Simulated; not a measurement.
**CmP in the zincblende structure**

The computed numbers are results of PBE+U (U_eff = 4 eV on Cm 5f) with spin–orbit coupling (two-component spinors) in a plane-wave PAW code at 420 eV, 6×6×6 k-mesh, Gaussian smearing of 0.05 eV. The datasets are the program's generated set soft_2.

```yaml
crystal:
  lattice:
    - [0.00000, 3.19856, 3.19856]
    - [3.19856, 0.00000, 3.19856]
    - [3.19856, 3.19856, 0.00000]
  atoms:
    - { symbol: Cm, position: [0.00000, 0.00000, 0.00000] }
    - { symbol: P, position: [0.25000, 0.25000, 0.25000] }
```

This is a trial structure: such lanthanide and actinide compounds mostly take the rock-salt structure.

Magnetic state: ferromagnetic, site spin moments Cm 5.97 μB, along [001] (Cartesian), which lowers the symmetry.

**Question.** Which orbitals make up the states within about 0.6 eV of each band edge?

**Answer.** Valence edge: P 3p 74 %, Cm 6d 19 %. Conduction edge: Cm 6d 87 %. Shares are among the projected shells; the gap is 0.94 eV.

Density of states (tetrahedra, averaged over 0.3 eV; states/eV per cell of 2 atoms; energy in eV from the Fermi level; projections on Löwdin-orthogonalised atomic orbitals, summed over sites):

| E | total | Cm 5f j=7/2 | Cm 6d | Cm 5f j=5/2 | P 3p | Cm 7s |
| --- | --- | --- | --- | --- | --- | --- |
| -5.50 | 2.3 | 0.2 | 0.0 | 2.1 | 0.0 | 0.0 |
| -5.20 | 5.6 | 1.0 | 0.0 | 4.5 | 0.1 | 0.0 |
| -4.90 | 5.4 | 1.8 | 0.0 | 3.5 | 0.0 | 0.0 |
| -4.60 | 4.7 | 2.7 | 0.0 | 1.9 | 0.1 | 0.0 |
| -4.30 | 2.7 | 2.1 | 0.0 | 0.6 | 0.0 | 0.0 |
| -4.00 | 2.5 | 2.5 | 0.0 | 0.0 | 0.0 | 0.0 |
| -3.70 | 0.0 | 0.0 | 0.0 | 0.0 | 0.0 | 0.0 |
| -3.40 | 0.0 | 0.0 | 0.0 | 0.0 | 0.0 | 0.0 |
| -3.10 | 0.3 | 0.0 | 0.1 | 0.0 | 0.2 | 0.0 |
| -2.80 | 1.9 | 0.0 | 0.5 | 0.0 | 1.0 | 0.3 |
| -2.50 | 4.1 | 0.1 | 0.8 | 0.0 | 2.4 | 0.6 |
| -2.20 | 0.3 | 0.0 | 0.1 | 0.0 | 0.2 | 0.0 |
| -1.90 | 1.7 | 0.0 | 0.5 | 0.0 | 1.1 | 0.1 |
| -1.60 | 4.7 | 0.1 | 1.6 | 0.0 | 2.9 | 0.1 |
| -1.30 | 3.6 | 0.1 | 1.0 | 0.0 | 2.3 | 0.0 |
| -1.00 | 2.2 | 0.0 | 0.5 | 0.0 | 1.5 | 0.0 |
| -0.70 | 1.1 | 0.0 | 0.2 | 0.0 | 0.8 | 0.0 |
| -0.40 | 0.0 | 0.0 | 0.0 | 0.0 | 0.0 | 0.0 |
| -0.10 | 0.0 | 0.0 | 0.0 | 0.0 | 0.0 | 0.0 |
| 0.20 | 0.0 | 0.0 | 0.0 | 0.0 | 0.0 | 0.0 |
| 0.50 | 0.2 | 0.0 | 0.1 | 0.0 | 0.0 | 0.0 |
| 0.80 | 0.7 | 0.0 | 0.6 | 0.0 | 0.0 | 0.0 |
| 1.10 | 0.6 | 0.0 | 0.5 | 0.0 | 0.0 | 0.0 |
| 1.40 | 1.6 | 0.0 | 1.3 | 0.0 | 0.1 | 0.1 |
| 1.70 | 1.6 | 0.1 | 1.1 | 0.1 | 0.1 | 0.1 |
| 2.00 | 1.6 | 0.2 | 0.9 | 0.2 | 0.1 | 0.1 |
| 2.30 | 4.1 | 0.7 | 1.8 | 1.0 | 0.2 | 0.2 |
| 2.60 | 6.1 | 1.7 | 1.7 | 2.2 | 0.2 | 0.1 |
| 2.90 | 6.3 | 2.7 | 1.7 | 1.4 | 0.2 | 0.1 |
| 3.20 | 8.2 | 4.4 | 1.6 | 1.5 | 0.2 | 0.1 |
| 3.50 | 5.0 | 3.0 | 1.0 | 0.4 | 0.2 | 0.1 |
| 3.80 | 3.5 | 1.9 | 1.1 | 0.2 | 0.1 | 0.2 |
| 4.10 | 2.2 | 0.4 | 1.3 | 0.1 | 0.1 | 0.1 |
| 4.40 | 2.1 | 0.2 | 1.0 | 0.1 | 0.2 | 0.2 |
| 4.70 | 2.3 | 0.1 | 1.1 | 0.0 | 0.3 | 0.2 |
| 5.00 | 1.6 | 0.0 | 0.8 | 0.0 | 0.2 | 0.2 |

Formal charges Cm³⁺, P³⁻ leave Cm³⁺ with an open 5f⁷ shell. A part-filled shell gives a gap only if something splits it: here on each such atom exchange fills one spin channel and leaves the other empty, so the half-filled shell acts almost as a closed one, and the gap is 0.94 eV.

The valence edge mixes anion p with metal states, so the bond is partly covalent and the gap isn't a plain transfer from P to Cm.

Of the 7.05 f electrons on Cm, 3.85 have j = 5/2 and 3.20 have j = 7/2, a share of 55 % in j = 5/2. Without spin–orbit coupling the share would be 6/14 = 43 %, in the jj limit 85 %, so the shell stands 28 % of the way to jj coupling; exchange, which aligns spins across both levels, holds it back.

Hund's first rule gives Cm³⁺ with 7 f electrons 7 unpaired spins, a spin moment of 7 μB; the run has 5.97 μB on Cm (Gaussian weights of 0.5 Å) and 7.05 f electrons on orthogonalised orbitals. The moment is close to the ion's, so in this run the shell is localised and nearly fully polarised.

With a Hubbard U or exact exchange the result depends on the state in which the open shell ends, and a lower one can't be excluded. Site moments are of spin, integrated over Gaussian weights of 0.5 Å, which gives about a tenth less on f atoms than spheres do. Only parallel moments were tried, so the real magnetic order may be another.

On the Cm 5f shell the spin moment is 6.61 μB and the orbital moment 0.16 μB, parallel to it, 6.77 μB net (projected on atomic orbitals, along the moments' axis).

Timing: the run behind this (2 atoms in its input, 2 SCF iterations) took 34 s of wall time on 4 threads (processor not recorded). The program was a development build.
